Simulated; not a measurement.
A generated cell, not matched to a known phase here, of Mg3AlAs4: P-4m2 (No. 115), tP8; a = b = 3.685 Å, c = 14.335 Å, α = β = γ = 90.00°; As 2g (0.000, 0.500, 0.391); As 2g (0.500, 0.000, 0.131); Mg 1a (0.000, 0.000, 0.000); Mg 2f (0.500, 0.500, 0.261); Al 1d (0.000, 0.000, 0.500). Method: PBEsol (plane waves to 420 eV, PAW, scalar-relativistic). Element references, the lowest calculated here: As (R-3m), Mg (P6₃/mmc), Al (Fm-3m).

Total energies (eV/atom, σ → 0; comparable only within this code, potentials and settings):

```csv
phase,E (eV/atom)
Mg3AlAs4 (P-4m2),-3189.296
As (R-3m),-4813.025
Mg (P6₃/mmc),-1912.052
Al (Fm-3m),-524.548
```

Question: What is the formation energy of this P-4m2 form of Mg3AlAs4 from the elements?

Answer: E_f = -3189.296 − [3 × (-1912.052) + 1 × (-524.548) + 4 × (-4813.025)] / 8 = -0.20 eV/atom (-1.6 eV per formula unit).

A lower structure of this composition may exist.

Static energies, no anion corrections, no zero-point energy. Values are rounded to 0.01 eV/atom. Not shown to be the ambient phase of their composition (a lower form may be missing, and a cell relaxed within its start's symmetry can be a saddle point): Mg3AlAs4 (P-4m2). The compounds carry no spin polarisation. The relaxed primitive cell holds an odd number of electrons. A magnetic state may lie lower.
